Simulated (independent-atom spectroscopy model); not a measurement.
Simulated: specular X-ray reflectivity by Parratt recursion with Névot-Croce roughness and Henke factors; no beam divergence or background; θ is the grazing angle of incidence, not 2θ. Photon energy 8047.8 eV (λ = 1.5406 Å).

Task: A film of SiC lies on GaN (density 6.15 g/cm³, roughness 0.68 nm). What thickness, density and surface roughness give this curve?

```tsv
θ (°)	log₁₀ R
0.1	-0.01
0.15	-0.01
0.2	-0.01
0.25	-0.02
0.3	-0.06
0.35	-1.13
0.4	-2.38
0.45	-1.95
0.5	-1.89
0.55	-1.96
0.6	-2.12
0.65	-2.34
0.7	-2.64
0.75	-3.05
0.8	-3.60
0.85	-4.07
0.9	-3.79
0.95	-3.53
1	-3.41
1.05	-3.39
1.1	-3.45
1.15	-3.57
1.2	-3.76
1.25	-4.01
1.3	-4.32
1.35	-4.58
1.4	-4.61
1.45	-4.49
1.5	-4.39
1.55	-4.34
1.6	-4.36
1.65	-4.42
1.7	-4.54
1.75	-4.69
1.8	-4.86
1.85	-5.03
1.9	-5.12
1.95	-5.14
2	-5.11
2.05	-5.09
```

Result: The curve was made with thickness 8.2 nm, density 3.15 g/cm³ and roughness 0.3 nm. In a fit the fringe spacing fixes the thickness, the fringe contrast the density (the film is lighter than the substrate, whose critical angle can dominate), and the decay at high angle the roughness. Three successive clear minima on this grid, from 0.85° to 1.95°, give λ/(2Δsin θ) ≈ 8.0 nm without a refraction correction.
